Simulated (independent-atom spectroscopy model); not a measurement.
# Simulated characterisation of EuFe₂P₂

Density 7.022 g/cm³ (from a DFT-relaxed cell); formula mass 326 g/mol; mass fractions Eu 46.7 %, Fe 34.3 %, P 19.0 %.

**Microprobe k-ratios.** k-ratios are calculated against notional pure-element standards by Monte Carlo with 8000 tracks; absorption is included, secondary fluorescence is not, and H to Be give no line.

Beam 25 keV at normal incidence, take-off angle 40°.

| line | mass share (%) | k-ratio | k / mass fraction | escaping fraction | mean depth (nm) |
| --- | --- | --- | --- | --- | --- |
| Eu Lα | 46.7 | 0.432 | 0.93 | 0.91 | 500 |
| Fe Kα | 34.3 | 0.346 | 1.01 | 0.93 | 500 |
| P Kα | 19.0 | 0.0915 | 0.48 | 0.36 | 590 |

**Electron backscattering and penetration.** Monte Carlo simulation with 6000 electron tracks, free-atom Dirac elastic cross sections and the Joy-Luo stopping power; no straggling, secondaries or channelling.

Beam tilt 60° from the normal.

| beam (keV) | backscatter coefficient | mean exit energy / beam energy | depth holding 99 % of tracks (nm) | median deposition depth (nm) | radius holding 90 % of exits (nm) |
| --- | --- | --- | --- | --- | --- |
| 2 | 0.50 | 0.74 | 34 | 7.5 | 21 |
| 15 | 0.53 | 0.79 | 740 | 190 | 460 |
| 30 | 0.54 | 0.80 | 2300 | 610 | 1400 |

Time and hardware: two timed runs behind this (inputs of 5 atoms) took 1.1 s of wall time each, on one thread of Intel Xeon at 2.6 GHz (Ice Lake). The hosts were shared, so the times are rough.
